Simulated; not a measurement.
Values for one crystal, relaxed and computed with DFT-PBEsol with PAW potentials; other levels are named.

| Item | Result |
|---|---|
| Volume per atom | 13.12 Å³ |
| Electronic character | metallic (no gap) |
| Mechanical stability | stable (all eigenvalues of C positive) |
| Formation energy from the elements (no fitted shifts) | -1.09 eV/atom |
| Elastic constants (relaxed ions, GPa) | C11 = 325, C12 = 156, C44 = 120 |
| Young's modulus | 269 GPa |
| Gap with spin–orbit coupling | none (metallic) |

Pick the material that matches.
(A) AlRh, CsCl type
(B) TiAl, CsCl type
(C) TaAl, L1₀ or tetragonal B2
(D) GaNi, CsCl type

A, AlRh, CsCl type

Space group Pm-3m (CsCl type). The cell is a constructed one: a structure type filled with these elements; the Crystallography Open Database copy checked does not list it. Its standing as an ambient phase is unchecked. The PBEsol relaxation kept the symmetry of its start; of distortions, only those at the zone centre were tested. The run is not spin-polarised. As this level gives no gap, shear constants depend on the k-mesh and smearing (Fermi–Dirac, 0.1 eV here). The references are the lowest solids computed at this level, not always the standard phases. Spin–orbit coupling is left out wherever it is not named.

Potentials: the earlier of the program's two PAW sets. The files were generated under PBE; for other functionals the program regenerates the frozen cores, and for LDA and PBEsol the local potential too.
